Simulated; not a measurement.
BeTe (zinc blende, F-43m), plane-wave PAW PBE, all energies at zero smearing, with the estimated change up to a 700 eV cutoff added, with one set of potentials and settings (totals compare only within such a set). Cell of 2 atoms (1 Be, 1 Te): -7073.446 eV.

| element | reference phase | E (eV/atom) |
|---|---|---|
| Be | P6_3/mmc, 2 atoms in the cell | -92.7620 |
| Te | P3_221, 3 atoms in the cell | -6979.9590 |

Formation energy per atom, worked out: (-7073.446 − 1×(-92.7620) − 1×(-6979.9590))/2 = -0.363 eV/atom (-35 kJ per mol of atoms), at 0 K, without zero-point energy or fitted corrections.

Symmetry was held in the PBE relaxation. The references are the lowest solids computed at this level, not always the standard phases. Scalar-relativistic: spin–orbit coupling is off unless named, which matters more the heavier the elements.

Potentials: the later of the program's two PAW sets.
